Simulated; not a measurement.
An input:

Input:
```yaml
crystal:
  lattice:
    - [3.2198809193, 0.0, 0.0]
    - [-1.6099404597, 2.7884986733, 0.0]
    - [0.0, 0.0, 14.2376]
  atoms:
    - { symbol: Ti, position: [0.3333333333, 0.6666666667, 0.5872], spin: 1.0 }
    - { symbol: Ti, position: [0.6666666667, 0.3333333333, 0.4128], spin: 1.0 }
    - { symbol: Ti, position: [0.6666666667, 0.3333333333, 0.0872], spin: 1.0 }
    - { symbol: Ti, position: [0.3333333333, 0.6666666667, 0.9128], spin: 1.0 }
    - { symbol: Bi, position: [0.3333333333, 0.6666666667, 0.25], spin: 0.0 }
    - { symbol: Bi, position: [0.6666666667, 0.3333333333, 0.75], spin: 0.0 }
    - { symbol: N, position: [0.0, 0.0, 0.0], spin: 0.0 }
    - { symbol: N, position: [0.0, 0.0, 0.5], spin: 0.0 }
kpoints:
  mp_grid: { grid: [9, 9, 2] }
hamiltonian:
  xc: r2scan
  pseudopotentials: { kind: paw }
magnetization: { spin_polarized: true }
scf:
  occupations: { method: gaussian, width: 0.05 }
relax:
  f_tol: 0.02
  max_steps: 150
  cell: {}
output: { eigenvalues: true, populations: true }
```

Problem. How many symmetry operations and irreducible k-points will the run report?

Solution. 24 operations, 24 of 162 k-points.

Problem. With a cutoff of 500 eV, how many plane waves at Γ?

Solution. 3249.

It took about 5 core-minutes (a rough figure) on shared server cores.

Space group P6_3/mmc. The start of the workflow was typed in or built on a structure type; neither database checked (COD, Materials Project) lists it. Its standing as an ambient phase is unchecked. The cell was relaxed with r²SCAN under the symmetry of its start; its stability against distortions is not shown here. The workflow began spin-polarised and lost its moments. Spin–orbit coupling is left out wherever it is not named.

Potentials: the later of the program's two PAW sets.

The program is a plane-wave DFT code.
